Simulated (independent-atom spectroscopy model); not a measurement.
Simulated ion backscattering from a thin film (Rutherford cross sections with L'Ecuyer screening, mean atomic weights, no energy loss or resonances); ideal resolution, and atoms about as light as the ion give no peak. Conditions: 3 MeV ⁷Li ions, scattering angle 160°.

**Question.** Which composition gives this spectrum?

| energy (keV) | relative intensity |
| --- | --- |
| 222 | 0.76 |
| 1838 | 15.3 |
| 2537 | 100.0 |

In this model the signal per atom, relative to the largest, is 0.00380 for the peak at 222, 0.153 for the peak at 1838, 1.00 for the peak at 2537.

A. Dy₂Fe₁₇C₃
B. Dy₂Fe₁₇C
C. Dy₂FeC₄
D. DyFeC₂

**Answer.** D. Assignments: 222 C, 1838 Fe, 2537 Dy. Intensity over signal per atom gives C 0.76/0.00380 ≈ 200, Fe 15.3/0.153 ≈ 100, Dy 100.0/1.00 ≈ 100, in the ratio 2 : 1 : 1.
